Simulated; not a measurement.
Bi$_{4}$Se$_{3}$:
```yaml
crystal:
  lattice:
    - [2.11757, 1.22258, 12.96694]
    - [-2.11757, 1.22258, 12.96694]
    - [0.00000, -2.44516, 12.96694]
  atoms:
    - { symbol: Bi, position: [0.28697, 0.28697, 0.28697] }
    - { symbol: Bi, position: [0.71303, 0.71303, 0.71303] }
    - { symbol: Bi, position: [0.14436, 0.14436, 0.14436] }
    - { symbol: Bi, position: [0.85564, 0.85564, 0.85564] }
    - { symbol: Se, position: [0.00000, 0.00000, 0.00000] }
    - { symbol: Se, position: [0.41866, 0.41866, 0.41866] }
    - { symbol: Se, position: [0.58134, 0.58134, 0.58134] }
```

Relaxed with LDA. Special points in fractions of this cell's reciprocal vectors: Γ (0.000, 0.000, 0.000); T (0.500, 0.500, 0.500); H2 (0.827, 0.173, 0.500); H0 (0.500, -0.173, 0.173); L (0.500, 0.000, 0.000); S0 (0.336, -0.336, 0.000); S2 (0.664, 0.000, 0.336); F (0.500, 0.000, 0.500).

Problem. List the band energies nearest the Fermi level at these points for plane-wave PAW LDA.

Solution. In eV from the Fermi level; about four levels below and three above (degenerate sets whole), none deeper than 8.9 eV; points with the same levels are listed once.

```csv
k,below,above
Γ,-1.76 -0.90 -0.10 -0.10,0.83 0.83 0.89
T,-2.16 -2.16 -1.88 -0.77,0.02 0.02 0.34
H2,-2.42 -1.57 -1.29 -0.89,1.17 1.50 1.86
L,-2.18 -1.41 -1.38 -1.14,0.94 1.33 1.70
S0,-2.04 -1.96 -1.08 -1.00,1.24 1.38 2.06
F,-2.45 -2.25 -1.09 -0.48,0.09 1.18 2.30
```

Space group R-3m. The workflow started from a Materials Project entry (that database holds measured and hypothetical structures alike); the Crystallography Open Database files this formula in space group No. 166, but the cells were not matched. Its standing as an ambient phase is unchecked. Symmetry was held in the LDA relaxation; whether a distortion lowers the energy is not shown. A crystal of weakly bound layers computed without a dispersion correction: the cell and the soft elastic constants depend strongly on that. A small band overlap can be real or an error of a semilocal functional. The Fermi level of a semimetal is unsure by some 0.05 eV on such meshes. Spin–orbit coupling is left out wherever it is not named.

Potentials: the later of the program's two PAW sets.
